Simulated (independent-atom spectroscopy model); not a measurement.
X-ray reflectivity of Ni / Cu / GaN

Simulated: specular X-ray reflectivity by Parratt recursion with Névot-Croce roughness and Henke factors; no beam divergence or background; θ is the grazing angle of incidence, not 2θ. Photon energy 8047.8 eV; layers from the top.

| layer | density (g/cm³) | thickness (nm) | roughness of its top (nm) |
| --- | --- | --- | --- |
| Ni | 7.61 | 9.47 | 0.63 |
| Cu | 7.74 | 10.3 | 0.73 |
| GaN | 6.15 | substrate | 0.82 |

(θ (°), log₁₀ R): (0.100, -0.01), (0.150, -0.01), (0.200, -0.01), (0.250, -0.02), (0.300, -0.03), (0.350, -0.08), (0.400, -0.60), (0.450, -1.32), (0.500, -1.31), (0.550, -1.78), (0.600, -2.06), (0.650, -2.02), (0.700, -2.23), (0.750, -2.64), (0.800, -2.72), (0.850, -2.68), (0.900, -2.86), (0.950, -3.18), (1.000, -3.25), (1.050, -3.22), (1.100, -3.36), (1.150, -3.65), (1.200, -3.79), (1.250, -3.75), (1.300, -3.84), (1.350, -4.07), (1.400, -4.24), (1.450, -4.23), (1.500, -4.28), (1.550, -4.47), (1.600, -4.69), (1.650, -4.74), (1.700, -4.76), (1.750, -4.90), (1.800, -5.10), (1.850, -5.20), (1.900, -5.23), (1.950, -5.32), (2.000, -5.51), (2.050, -5.67)

The reflectivity stays below one half from 0.4° on. Away from its ends the grid shows 4 minima deeper than 0.02 in log₁₀ R, and log₁₀ R is -5.7 at 2.05°.
